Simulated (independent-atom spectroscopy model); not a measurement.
# Ion backscattering of Li₂SiS₃

Material: Li₂SiS₃, density 1.962 g/cm³ (from a DFT-relaxed cell). Calculated for a thin film: kinematic factor at the mean atomic weight, Rutherford cross section in the laboratory frame with L'Ecuyer screening, area = atoms × cross section. Energy loss, isotope splitting and nuclear resonances are left out, resolution is ideal, and atoms about as light as the ion give no peak.

Input settings:

```yaml
task: "rbs"
elements: ["Li", "Si", "S"]
counts: [2, 1, 3]
density: 1.962   # g/cm^3
ion: "He"
ion_energy: 1.5   # MeV
scattering_angle: 120   # deg
```

Conditions: 1.5 MeV ⁴He ions, scattering angle 120°.

```
energy (keV)  assignment  relative intensity  kinematic factor  cross section (b/sr)
         202          Li                 1.5            0.1344                0.0228
         975          Si                25.4            0.6500                 0.782
        1029           S               100.0            0.6861                  1.03
```

Question: How do the shares of the listed intensity compare with the atomic fractions?

Answer: S: 78.8 % of the intensity, 50.0 % of the atoms; Si: 20.0 % of the intensity, 16.7 % of the atoms; Li: 1.2 % of the intensity, 33.3 % of the atoms. The Rutherford cross section grows roughly as Z².
